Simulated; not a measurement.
CaSe (rock salt, Fm-3m) at seven volumes, LDA in a plane-wave PAW code, scaled uniformly. One row is withheld.

```json
[
 {"V (Å³/atom)": "22.090", "P (GPa)": "6.58", "gap on the k-mesh (eV)": "1.42"},
 {"V (Å³/atom)": "22.818", "P (GPa)": "4.04", "gap on the k-mesh (eV)": "1.53"},
 {"V (Å³/atom)": "23.546", "P (GPa)": "?", "gap on the k-mesh (eV)": "?"},
 {"V (Å³/atom)": "24.274", "P (GPa)": "0.01", "gap on the k-mesh (eV)": "1.71"},
 {"V (Å³/atom)": "25.002", "P (GPa)": "-1.59", "gap on the k-mesh (eV)": "1.79"},
 {"V (Å³/atom)": "25.731", "P (GPa)": "-2.95", "gap on the k-mesh (eV)": "1.87"},
 {"V (Å³/atom)": "26.459", "P (GPa)": "-4.12", "gap on the k-mesh (eV)": "1.93"}
]
```

Fit the shown pressures and predict the withheld one.

P = (3/2)B₀(x^(7/2) − x^(5/2))[1 + (3/4)(B′ − 4)(x − 1)] with x = (V₀/V)^(2/3). Least squares on the six rows gives V₀ = 24.277 Å³/atom, B₀ = 57.3 GPa, B′ = 4.16. At V = 23.546, x = 1.0206 and P = 1.87 GPa. The run itself gave 1.87 GPa.

Do the same for the gap.

A parabola in y = ln(V/V₀) gives E_g = 1.71 + (2.8)y + (-3)y² eV; at y = -0.0306 that is 1.62 eV. The run gave 1.63 eV.

The LDA relaxation kept the symmetry of its start; phonons on a q-mesh show no instability. Spin–orbit coupling is left out wherever it is not named.

Potentials: the later of the program's two PAW sets.
